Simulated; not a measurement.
## Notes on LuNi$_{2}$

```
Lu Ni
1.0
     3.50585    0.00000    0.00000
    -1.75292    3.03616    0.00000
     0.00000    0.00000    3.78631
Lu Ni
1 2
Direct
  0.00000 0.00000 0.00000
  0.33330 0.66670 0.50000
  0.66660 0.33330 0.50000
```

Single point with r2SCAN, no spin polarisation. Cutoff 500 eV, PAW datasets, 11×11×9 Γ-centred k mesh, fermi-dirac filling (width 0.1 eV).

Contacts: Ni–Ni at 2.02 Å: least valence density 0.76 e/Å³ and ELF 0.24 there. Lu–Ni at 2.77 Å: least valence density 0.24 e/Å³ and ELF 0.17 there. Both are smooth PAW fields, read partly inside the augmentation spheres.
Formation energy: 0.03 eV an atom against the elements' usual phases (free molecules for gases, crystals otherwise, with no correction for O₂ or N₂), too near zero to call. Relaxing would lower it.
Electronic structure: It is a metal, with about 1.9 states/eV a cell as the mean within 0.25 eV of the Fermi level, mostly Ni d (60 %) and Lu d (26 %).
Stress: The pressure is 40.4 GPa (compression positive), so with the atoms held at these fractions the cell would first expand. The principal stresses 20.3, 50.5, 50.5 GPa differ, so its shape would change too.
Charges: Bader charges in e: Lu +1.55, Ni -0.77. In the mean Lu gives up most and Ni takes most.

Origin: a known structure type with other elements, at an estimated volume, so it need not be a known compound. Caveats: no spin polarisation, so a magnetic state may lie lower; atoms or cell far from equilibrium.

The run behind this (3 atoms in its input) took 35 s on one thread (processor not recorded). The program was a development build.
